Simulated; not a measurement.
CdIn2Te4:
```
CdIn2Te4
1.0
   -3.20384     3.20384     6.35001
    3.20384    -3.20384     6.35001
    3.20384     3.20384    -6.35001
Cd In Te
1 2 4
Direct
  0.00000   0.00000   0.00000
  0.50000   0.50000   0.00000
  0.75000   0.25000   0.50000
  0.36676   0.41082   0.50414
  0.58918   0.09332   0.95594
  0.90668   0.86262   0.49586
  0.13738   0.63324   0.04406
```

Relaxed with PBE. Special points in fractions of this cell's reciprocal vectors: Γ (0.000, 0.000, 0.000); X (0.000, 0.000, 0.500); P (0.250, 0.250, 0.250); N (0.000, 0.500, 0.000); M (0.500, 0.500, -0.500); S (0.314, 0.686, -0.314); S0 (-0.314, 0.314, 0.314); R (-0.127, 0.127, 0.500); G (0.500, 0.500, -0.127).

Problem. List the band energies nearest the valence-band maximum at these points for PBE (plane waves, PAW).

Solution. In eV from the valence-band maximum; about four levels below and three above (degenerate sets whole), none deeper than 8.9 eV; points with the same levels are listed once.

```csv
k,below,above
Γ,-1.64 -1.64 -0.11 0.00 0.00,0.84 1.77 2.49
X,-0.80 -0.61 -0.50 -0.47,1.28 1.35 2.82
P,-0.85 -0.78 -0.61 -0.56,1.56 1.79 2.38
N,-1.38 -1.16 -0.89 -0.47,2.22 2.48 3.22
M,-1.17 -1.17 -0.81 -0.81,1.48 1.53 2.40 2.40
S,-1.35 -1.17 -0.70 -0.51,1.90 2.36 2.89
R,-0.90 -0.77 -0.63 -0.53,1.51 1.64 3.01
```

Space group I-4. The workflow started from an entry of the Crystallography Open Database (COD). Its standing as an ambient phase is unchecked. The PBE relaxation kept the symmetry of its start; its stability against distortions is not shown here. Scalar-relativistic: spin–orbit coupling is off unless named, which matters more the heavier the elements.

Potentials: the later of the program's two PAW sets.
